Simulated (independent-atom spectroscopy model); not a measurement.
X-ray reflectivity of Ta / CuO / HfO₂ / Al / SiC

Calculated: specular X-ray reflectivity by Parratt recursion with Névot-Croce roughness and Henke factors; no beam divergence or background; θ is the grazing angle of incidence, not 2θ. Photon energy 10000 eV; layers from the top.

| layer | density (g/cm³) | thickness (nm) | roughness of its top (nm) |
| --- | --- | --- | --- |
| Ta | 16.57 | 46.9 | 0.92 |
| CuO | 5.85 | 7.29 | 0.57 |
| HfO₂ | 9.29 | 19.2 | 0.54 |
| Al | 2.3 | 4.6 | 0.11 |
| SiC | 3.21 | substrate | 0.57 |

| θ (°) | log₁₀ R |
| --- | --- |
| 0.06 | -0.02 |
| 0.07 | -0.03 |
| 0.08 | -0.03 |
| 0.09 | -0.04 |
| 0.1 | -0.04 |
| 0.11 | -0.05 |
| 0.12 | -0.05 |
| 0.13 | -0.05 |
| 0.14 | -0.06 |
| 0.15 | -0.06 |
| 0.16 | -0.07 |
| 0.17 | -0.07 |
| 0.18 | -0.08 |
| 0.19 | -0.09 |
| 0.2 | -0.09 |
| 0.21 | -0.10 |
| 0.22 | -0.10 |
| 0.23 | -0.11 |
| 0.24 | -0.12 |
| 0.25 | -0.13 |
| 0.26 | -0.14 |
| 0.27 | -0.14 |
| 0.28 | -0.15 |
| 0.29 | -0.17 |
| 0.3 | -0.18 |
| 0.31 | -0.19 |
| 0.32 | -0.21 |
| 0.33 | -0.23 |
| 0.34 | -0.25 |
| 0.35 | -0.28 |
| 0.36 | -0.32 |
| 0.37 | -0.36 |
| 0.38 | -0.42 |
| 0.39 | -0.49 |
| 0.4 | -0.58 |
| 0.41 | -0.68 |
| 0.42 | -0.78 |
| 0.43 | -0.87 |
| 0.44 | -0.96 |
| 0.45 | -1.05 |
| 0.46 | -1.14 |
| 0.47 | -1.20 |
| 0.48 | -1.28 |
| 0.49 | -1.38 |
| 0.5 | -1.44 |
| 0.51 | -1.47 |
| 0.52 | -1.53 |
| 0.53 | -1.63 |
| 0.54 | -1.70 |
| 0.55 | -1.75 |

The reflectivity stays below one half from 0.36° on. Away from its ends the grid shows no minima deeper than 0.02 in log₁₀ R, and log₁₀ R is -1.8 at 0.55°.
